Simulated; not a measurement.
## Convergence test, TaO2

Computed with DFT r2SCAN, scalar-relativistic, plane waves, PAW.

```
Ta O
1.0
     5.00715    0.00000    0.00000
     0.00000    5.00715    0.00000
     0.00000    0.00000    2.87610
Ta O
2 4
Direct
  0.00000 0.00000 0.50000
  0.50000 0.50000 0.00000
  0.71472 0.28528 0.50000
  0.28528 0.71472 0.50000
  0.21472 0.21472 0.00000
  0.78528 0.78528 0.00000
```

```
plane-wave cutoff : 500 eV
occupation rule   : Gaussian smearing, 0.1 eV
spin treatment    : unpolarised
```

The atoms stay fixed while the k-point mesh is varied. ΔE is the energy extrapolated to zero smearing, less that of the reference run (12×12×20). The cell isn't necessarily relaxed at this level. The meshes are Γ-centred. Spin–orbit coupling is left out. Pressure is positive in compression.

Times are rough; the reference took 2.2 min on 1 thread of Intel(R) Xeon(R) Processor @ 2.50GHz (Skylake/Cascade Lake), on a shared host, peak memory 0.99 GiB.

**Question.** One run gave ΔE = 38.9 meV/atom and P = -7.08 GPa. Which k-point mesh did it use, of 1×1×1, 2×2×2, 2×2×4, 4×4×4, 4×4×6, 4×4×8, 6×6×10, 8×8×12, 8×8×14, 10×10×16, 12×12×18?

**Answer.** 4×4×4. All runs:

```
    mesh  ΔE (meV/atom) P (GPa) largest change of a force component (eV/Å) irreducible points wall time (s)
   1×1×1           1056     9.32                                       2.778                   1            4.9
   2×2×2           -138    -9.04                                       0.468                   6            6.2
   2×2×4           16.9    -7.02                                       0.228                   9            9.8
   4×4×4           38.9    -7.08                                       0.485                  18             12
   4×4×6           2.36    -6.26                                       0.252                  24             12
   4×4×8          -1.80    -7.13                                       0.106                  30             13
  6×6×10           2.67    -6.81                                       0.034                  60             30
  8×8×12          -1.65    -6.82                                       0.055                 105             69
  8×8×14           1.10    -6.82                                       0.003                 120             49
10×10×16           0.26    -6.83                                       0.008                 189             90
12×12×18           0.58    -6.82                                       0.020                 280            170
12×12×20           0.00    -6.85                                       0.000                 308            130
```